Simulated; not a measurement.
SiS₂:
```
SiS2
1.0
   -2.77731     2.77731     4.34815
    2.77731    -2.77731     4.34815
    2.77731     2.77731    -4.34815
Si S
2 4
Direct
  0.75000   0.25000   0.50000
  0.00000   0.00000   0.00000
  0.09261   0.12500   0.46761
  0.87500   0.34261   0.96761
  0.65739   0.62500   0.53239
  0.37500   0.90739   0.03239
```

Relaxed with r²SCAN.

Problem. Give charges and volumes of the symmetry-independent atoms from Bader basins, r²SCAN (plane waves, PAW).

Solution. 

```csv
atom,Bader charge (e),Bader volume (Å³)
Si1,+2.67,5.9
S3,-1.33,30.6
```

Space group I-42d. The workflow started from a Materials Project entry (that database holds measured and hypothetical structures alike); the Crystallography Open Database files this formula in space group No. 122, but the cells were not matched. Whether it is the stable phase at ambient conditions was not checked. The r²SCAN relaxation kept the symmetry of its start; its stability against distortions is not shown here.

Potentials: the later of the program's two PAW sets.
